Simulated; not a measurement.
A starting guess for ScPd3:

```yaml
crystal:
  lattice:
    - [-1.99605, 1.99605, 4.44609]
    - [1.99605, -1.99605, 4.44609]
    - [1.99605, 1.99605, -4.44609]
  atoms:
    - { symbol: Pd, position: [0.50000, 0.50000, 0.00000] }
    - { symbol: Pd, position: [0.75000, 0.25000, 0.50000] }
    - { symbol: Pd, position: [0.25000, 0.75000, 0.50000] }
    - { symbol: Sc, position: [0.00000, 0.00000, 0.00000] }
```

What pressure does the unnamed program at the r²SCAN level (PAW) find here?

-12.1 GPa.

Cell and atoms are relaxed under the start's symmetry. What changes?

The volume shrinks by 10.0 % and the energy changes by -109 meV/atom; space group I4/mmm. Structure at the end of this first relaxation, on a 12×12×12 k-mesh:
```yaml
crystal:
  lattice:
    - [-2.01639, 2.01639, 3.91991]
    - [2.01639, -2.01639, 3.91991]
    - [2.01639, 2.01639, -3.91991]
  atoms:
    - { symbol: Pd, position: [0.50000, 0.50000, 0.00000] }
    - { symbol: Pd, position: [0.75000, 0.25000, 0.50000] }
    - { symbol: Pd, position: [0.25000, 0.75000, 0.50000] }
    - { symbol: Sc, position: [0.00000, 0.00000, 0.00000] }
```

A made-up cell: these elements were put on the sites of a structure type; neither database checked (COD, Materials Project) lists it. COD files the formula under space group No. 221, so this cell is another polymorph or a model. Its standing as an ambient phase is unchecked. Symmetry was held in the r²SCAN relaxation; whether a distortion lowers the energy is not shown. The run is not spin-polarised.

Potentials: the earlier of the program's two PAW sets. The files were generated under PBE; for other functionals the program regenerates the frozen cores, and for LDA and PBEsol the local potential too.
